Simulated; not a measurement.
An unnamed-code run. Input:

Unnamed-code input:
```yaml
crystal:
  lattice:
    - [3.6490054259, 0.0, 0.0]
    - [-1.824502713, 3.1601313974, 0.0]
    - [0.0, 0.0, 11.7573724592]
  atoms:
    - { symbol: La, position: [0.0, 0.0, 0.0] }
    - { symbol: La, position: [0.0, 0.0, 0.5] }
    - { symbol: La, position: [0.3333333333, 0.6666666667, 0.25] }
    - { symbol: La, position: [0.6666666667, 0.3333333333, 0.75] }
kpoints:
  mp_grid: { grid: [13, 13, 4] }
  band_path:
    path:
      - [[0.0, 0.0, 0.0], [0.5, 0.0, 0.0], [0.3333333333, 0.3333333333, 0.0], [0.0, 0.0, 0.0], [0.0, 0.0, 0.5], [0.5, 0.0, 0.5], [0.3333333333, 0.3333333333, 0.5], [0.0, 0.0, 0.5]]  # Γ-M-K-Γ-A-L-H-A
      - [[0.5, 0.0, 0.5], [0.5, 0.0, 0.0]]  # L-M
      - [[0.3333333333, 0.3333333333, 0.5], [0.3333333333, 0.3333333333, 0.0]]  # H-K
    npoints: 12
basis: { xc_grid: 2 }
hamiltonian:
  xc: pbesol
  pseudopotentials: { paw: { folder: ./paw }, kind: paw }
scf:
  n_extra_bands: 8
  convergence: { dr2_threshold: 0.0000000001 }
  occupations: { method: gaussian, width: 0.1 }
checkpoint: { write: metal.run }
output:
  forces: true
  stress: true
  eigenvalues: true
  cutoff_correction: 700 eV
  dos:
    e_range: [-15.0, 12.0]
    de: 0.05
    nscf_kmesh: { grid: [20, 20, 6] }
    projected: { site_lists: { cell: [La] } }
```

Output (shortened):

```
La: projections on atomic orbitals take those of the free atom [Kr 4d10] 4f0 5s2 5p6 5d1 6s2, of charge +0.00 (hamiltonian.pseudopotentials.projection_atoms) …
Pseudopotentials: kind: paw
Pseudopotential: La, paw, valence charge 11
Functional definition: PBEsol
Crystal: 4 atoms, lattice volume = 135.578 Å³
Basis set: ecut = 420 eV, 2631 PW (Γ), exchange–correlation on 50×50×160 points (8 copies of the dense FFT grid, shifted against one another)
Bands: 30, of which v1, the nominal top of the filled ones, is band 22 counted from 1 (21 counted from 0)
Symmetry: 24 space group operations
Space group: P63/mmc (ITA 194), of the structure as read, at distance tolerance 5.1e-5 Å
k-points: 63 of 676
PAW frozen core: La, regenerated for the run's functional, and the local potential with it
Initial density: superposition of atomic densities (chi_scale 0.1, normalization cell)
Initial wavefunctions: pseudopotential atomic-orbital guess
Eigensolver: davidson
Functional: x = pbesol(κ = 0.804, μ = 0.12345679012345678), c = pbesol(β = 0.046)
SCF iter   1: F=—  HF=-24646.268195 eV  |F-HF|=—  |Δ(HF+E_count)|=         —  Δρ=2.37e-2  dr2=8.79e-1  ethr=3.10e-3  ⟨swp⟩=6.8  Hψ=10220  notcnv=0
all-band conjugate gradients solve this SCF's bands
preconditioner: auto → Kerker (q_TF=auto, 2.262 Å⁻¹)
SCF iter   2: F=—  HF=-24646.024849 eV  |F-HF|=—  |Δ(HF+E_count)|=   2.43e-1  Δρ=1.28e-2  dr2=2.74e-1  ethr=2.00e-3  ⟨swp⟩=3.8  Hψ=3156  notcnv=0  defer=128
SCF iter   3: F=—  HF=-24645.899969 eV  |F-HF|=—  |Δ(HF+E_count)|=   1.25e-1  Δρ=1.59e-3  dr2=2.53e-3  ethr=6.22e-4  ⟨swp⟩=5.2  Hψ=4804  notcnv=0  defer=128
SCF iter   4: F=—  HF=-24645.901488 eV  |F-HF|=—  |Δ(HF+E_count)|=   1.52e-3  Δρ=7.69e-4  dr2=1.11e-3  ethr=5.75e-6  ⟨swp⟩=3.0  Hψ=3940  notcnv=0  defer=128
SCF iter   5: F=—  HF=-24645.901089 eV  |F-HF|=—  |Δ(HF+E_count)|=   3.99e-4  Δρ=1.32e-4  dr2=3.61e-5  ethr=2.53e-6  ⟨swp⟩=2.2  Hψ=3204  notcnv=0  defer=127
SCF iter   6: F=—  HF=-24645.901074 eV  |F-HF|=—  |Δ(HF+E_count)|=   1.50e-5  Δρ=1.36e-5  dr2=3.28e-7  ethr=8.20e-8  ⟨swp⟩=2.4  Hψ=3113  notcnv=0  defer=127
SCF iter   7: F=—  HF=-24645.901074 eV  |F-HF|=—  |Δ(HF+E_count)|=   1.52e-7  Δρ=3.29e-6  dr2=4.42e-8  ethr=7.45e-10  ⟨swp⟩=2.3  Hψ=3268  notcnv=0  defer=127
SCF iter   8: F=—  HF=-24645.901074 eV  |F-HF|=—  |Δ(HF+E_count)|=   5.99e-9  Δρ=1.05e-6  dr2=1.88e-9  ethr=1.00e-10  ⟨swp⟩=2.0  Hψ=2230  notcnv=0  defer=127
SCF iter   9: F=-24645.901074 eV  HF=-24645.901074 eV  |F-HF|=2.55e-11  |Δ(HF+E_count)|=  2.18e-11  Δρ=1.61e-7  dr2=5.15e-11  ethr=1.00e-12  ⟨swp⟩=18.3  Hψ=13874  notcnv=0
SCF 1 converged in 9 iterations: F = -24645.901074 eV  dr2 = 5.15e-11
NSCF: frozen V_eff on 111 k-points
NSCF: frozen V_eff on 176 k-points
SCF converged after 9 iterations
Free energy (F): -24645.901074 eV
Harris-Foulkes:  -24645.901074 eV  (|F-HF|=2.55e-11)
Internal energy: -24645.869142 eV  (E = F + TS)
E sigma→0 (E₀):  -24645.885108 eV
Entropy (-TS):   -0.031932 eV (-7.983 meV/atom)
Estimated correction to a cutoff of 700 eV: -0.000915 eV
Fermi energy:    12.074959 eV
--- Per-component energies (eV) ---
  E_band       = -131.419881
  E_kinetic    = 751.467428
  E_local      = -1158.148201  (includes V_loc(G=0)·N_el)
  E_nonlocal   = 354.325725
  E_hartree    = 398.820841
  E_xc         = -569.374461
  E_vxc        = -581.571451  (∫ρ·V_xc dr)
  E_paw        = -21313.763513  (= ΣΔE_a)
  E_vpaw       = -295.135036  (= ΣTr[D̂ρ^β])
  E_aug_tail   = -0.000003  (compensation charges beyond the density's cutoff)
  E_ewald      = -3109.873103
  E_core_change = 0.676145  (= ΣΔE_core)
  E_smearing   = -0.031932  (= −TS)
  E_closure    = 0.000000  (closes the sum)
  Σ components = -24645.901074   (vs F -24645.901074, Δ=0.00e0)
  [band-id]    e_kinetic+e_local+e_nonlocal+2·e_hartree+e_vxc+e_vpaw+e_augmentation_tail = -131.419855   (vs E_band -131.419881, Δ=2.57e-5)
--- Forces (eV/Å), atoms counted from 1 ---
  atom   1  La     0.00000000     0.00000000     0.00000000
  atom   2  La     0.00000000     0.00000000     0.00000000
  atom   3  La     0.00000000     0.00000000     0.00000000
  atom   4  La     0.00000000     0.00000000     0.00000000
  max |Σ_I F_I| component: 4.63e-18 eV/Å
--- Stress (GPa, compression-positive) ---
        0.003191       0.000000       0.000000
        0.000000       0.003191       0.000000
        0.000000       0.000000      -0.000803
  P = ⅓ Tr σ = 0.0019 GPa (0.019 kbar)
  The stress holds the Pulay correction. Without it, at fixed plane waves, as pw.x and ABINIT print it: P = -0.0030 GPa
  The stress includes an estimate of the error left by incomplete SCF convergence (largest component  0.0000 GPa; it does not cover the PAW one-centre terms).
--- Band table (eV; the first three rows and the last of 63) ---
  k-point 0: bands = ["-20.6987", "-20.5592", "-20.5494", "-20.4031", "-5.2545", "-4.4029", "-4.3925", "-3.6758", "-3.6758", "-3.5574", "-3.5574", "-3.5520", "-3.5520", "-3.4294", "-3.4294", "-3.3991", "8.8856", "10.1656", "10.2469", "10.2604", "12.6187", "12.7670", "13.3207", "13.3285", "13.3285", "13.3412", "13.4238", "13.4238", "13.4451", "13.5803"]
  k-point 1: bands = ["-20.6880", "-20.6105", "-20.4971", "-20.4148", "-5.1928", "-4.7387", "-4.0365", "-3.6667", "-3.6667", "-3.6016", "-3.6016", "-3.5072", "-3.5072", "-3.4821", "-3.4391", "-3.4391", "9.0241", "9.8851", "10.1991", "10.3492", "12.6105", "13.0732", "13.0831", "13.3501", "13.3501", "13.4261", "13.4261", "13.4942", "13.5239", "13.5777"]
  k-point 2: bands = ["-20.6571", "-20.6571", "-20.4480", "-20.4480", "-5.0145", "-5.0145", "-3.7112", "-3.7112", "-3.6408", "-3.6408", "-3.6408", "-3.6408", "-3.4666", "-3.4666", "-3.4666", "-3.4666", "9.3999", "9.3999", "10.2824", "10.2824", "12.8076", "12.8076", "13.3768", "13.3768", "13.3984", "13.3984", "13.3984", "13.3984", "13.6074", "13.6074"]
  k-point 62: bands = ["-20.3643", "-20.3643", "-20.3414", "-20.3414", "-4.8562", "-4.8562", "-4.7721", "-4.7721", "-4.5001", "-4.5001", "-4.3870", "-4.3870", "-3.9231", "-3.9231", "-3.8183", "-3.8183", "10.7696", "10.7696", "11.6252", "11.6252", "12.0296", "12.0296", "12.1271", "12.1271", "13.0124", "13.0124", "13.1365", "13.1365", "13.6573", "13.6573"]
  band table: 30 of 30 bands, residual norms ≤ 1.0e-3 eV
```

Cost: about 70 core-seconds (a rough figure) on shared cores.

Space group P6_3/mmc (dhcp (α-La type)). The PBEsol relaxation kept the symmetry of its start. Axis ratios of metals converge slowly with the k-mesh, so a and c are less sure than the volume. Scalar-relativistic: spin–orbit coupling is off unless named, which matters more the heavier the elements.

Potentials: the earlier of the program's two PAW sets. The files were generated under PBE; for other functionals the program regenerates the frozen cores, and for LDA and PBEsol the local potential too.

The unnamed code is a plane-wave DFT program.
